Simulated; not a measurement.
GaAs (wurtzite)

```yaml
crystal:
  lattice:
    - [3.98768, 0.00000, 0.00000]
    - [-1.99384, 3.45344, 0.00000]
    - [0.00000, 0.00000, 6.57600]
  atoms:
    - { symbol: Ga, position: [0.33333, 0.66667, 0.00007] }
    - { symbol: Ga, position: [0.66667, 0.33333, 0.50007] }
    - { symbol: As, position: [0.33333, 0.66667, 0.37393] }
    - { symbol: As, position: [0.66667, 0.33333, 0.87393] }
```

The slice is a (1 -1 0 0) plane (indices of the conventional cell) through the point (0.333, 0.667, 0.374) (fractional), spanned by u = [110] and v = [001] in vectors of this cell: u (3.99 Å) and v (6.58 Å, at 90° to u). It covers one period; positions are fractions (u, v).

Level of theory: PBEsol (plane waves to 420 eV, PAW, scalar-relativistic). k mesh 10×10×5. Near the nuclei the fields are pseudised (PAW); where an atom keeps semicore shells as valence, they peak there. GaAs was relaxed with its symmetry unable to fall. This structure of GaAs comes from the Materials Project and wasn't matched to a measured cell, so whether it has been observed is unchecked; the measured ambient cells at hand have space group No. 216.

Problem. Around which element is the density of the highest valence band (whole band, smooth part) largest on this plane?

Solution. As. Mean over a disc round each atom, of radius 0.45 times the shortest bond: As 0.059, Ga 0.018 e/Å³.

Problem. What is the ELF at the density minimum of the shortest Ga–As line in this plane (2.46 Å)?

Solution. 0.6.

Problem. What is the valence density on the shortest Ga–As line in this plane (2.46 Å), at its minimum between the atoms?

Solution. 0.47 e/Å³.

Problem. Predict the map of the density of the highest valence band (whole band, smooth part) on the slice.

Solution. 
```
v \ u   0.00   0.11   0.21   0.32   0.42   0.53   0.63   0.74   0.84   0.95
-----  -----  -----  -----  -----  -----  -----  -----  -----  -----  -----
0.88   0.093  0.078  0.040  0.015  0.005  0.004  0.009  0.025  0.059  0.090
0.75   0.033  0.030  0.017  0.008  0.004  0.004  0.006  0.012  0.024  0.033
0.62   0.002  0.005  0.023  0.027  0.025  0.024  0.026  0.027  0.014  0.002
0.50   0.020  0.021  0.028  0.034  0.037  0.038  0.036  0.031  0.024  0.020
0.38   0.003  0.004  0.007  0.012  0.017  0.018  0.015  0.009  0.005  0.004
0.25   0.008  0.008  0.007  0.007  0.008  0.008  0.007  0.007  0.007  0.008
0.12   0.064  0.063  0.048  0.029  0.017  0.014  0.022  0.038  0.057  0.064
0.00   0.001  0.038  0.074  0.040  0.018  0.014  0.026  0.059  0.068  0.010
```

Values: density of the highest valence band (whole band, smooth part) in e/Å³.
